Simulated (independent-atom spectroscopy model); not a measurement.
Simulated ion backscattering from a thin film (Rutherford cross sections with L'Ecuyer screening, mean atomic weights, no energy loss or resonances); ideal resolution, and atoms about as light as the ion give no peak. Conditions: 2 MeV ⁷Li ions, scattering angle 120°.

**Question.** Which composition gives this spectrum?

```csv
energy (keV),relative intensity
1330,16.2
1434,7.9
1780,100.0
```

In this model the signal per atom, relative to the largest, is 0.108 for the peak at 1330, 0.158 for the peak at 1434, 1.00 for the peak at 1780.

A. Ta₃Cr₃Cu₂
B. Ta₂Cr₃Cu
C. Ta₂CrCu
D. Ta₃Cr₃Cu

**Answer.** B. Assignments: 1330 Cr, 1434 Cu, 1780 Ta. Intensity over signal per atom gives Cr 16.2/0.108 ≈ 150, Cu 7.9/0.158 ≈ 50, Ta 100.0/1.00 ≈ 100, in the ratio 3 : 1 : 2.
